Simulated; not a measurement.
Al₂Te₃:
```yaml
crystal:
  lattice:
    - [4.08747, 0.00000, 0.00000]
    - [-2.04373, 3.53985, 0.00000]
    - [0.00000, 0.00000, 40.00000]
  atoms:
    - { symbol: Te, position: [0.66667, 0.33333, 0.41454] }
    - { symbol: Al, position: [0.00000, 0.00000, 0.44555] }
    - { symbol: Te, position: [0.00000, 0.00000, 0.50900] }
    - { symbol: Al, position: [0.33333, 0.66667, 0.55138] }
    - { symbol: Te, position: [0.66667, 0.33333, 0.58546] }
```
Free-standing layer in the xy plane with vacuum along z and no interaction between images.

Relaxed with r²SCAN+D4. Special points in fractions of this cell's reciprocal vectors: Γ (0.000, 0.000, 0.000); M (0.500, 0.000, 0.000); K (0.333, 0.333, 0.000).

List the band energies nearest the valence-band maximum at these points for the unnamed program at the r²SCAN+D4 level (PAW).

In eV from the valence-band maximum; about four levels below and three above (degenerate sets whole), none deeper than 8.9 eV; points with the same levels are listed once.

```tsv
k	below	above
Γ	-0.40 -0.40 -0.19 -0.19	1.88 2.80 3.45 3.45
M	-2.44 -2.12 -1.01 -0.43	1.22 1.44 2.31
K	-2.90 -2.58 -2.03 -0.53	1.66 2.55 3.96
```

Space group P3m1 (polar In2Se3 (zinc-blende-like)-type). The layer was typed in or built on a layer type; whether it exists free-standing was not checked. Symmetry was held in the r²SCAN+D4 relaxation; its stability against distortions is not shown here. Spin–orbit coupling is left out wherever it is not named.

Potentials: the later of the program's two PAW sets.
